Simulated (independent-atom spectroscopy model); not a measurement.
Simulated: angle-resolved photoelectron peak ratio of a uniform film on a substrate, with effective attenuation lengths from TPP-2M inelastic mean free paths (nominal band gaps) corrected for elastic scattering by the single-scattering albedo, Dirac-Hartree-Slater cross sections, magic-angle geometry in the dipole approximation. Angles are from the surface normal. Film PbS (6.88 g/cm³) on SrTiO₃ (5.12 g/cm³), photon energy 1486.7 eV, peaks Pb 4d5/2 (film) and O 1s (substrate).

Attenuation lengths: 1.90 nm for the film peak in the film, 1.73 nm for the substrate peak in the film and 1.58 nm in the substrate.

Problem. The model is R = R∞·[1 − exp(−d/(L_f cos θ))]/exp(−d/(L_s cos θ)), with L_f and L_s the lengths of the film and substrate peaks in the film, and R∞ = 1.852 the ratio of the two bulk signals. How thick is the film?

```tsv
emission angle (°)	film/substrate ratio
0	4.15
10	4.27
20	4.64
30	5.40
40	6.86
45	8.10
50	9.99
55	13.0
```

Solution. d = 2.1 nm. At normal emission 1 − exp(−d/L_f) = 0.668 and exp(−d/L_s) = 0.298, which gives R ≈ 4.15.
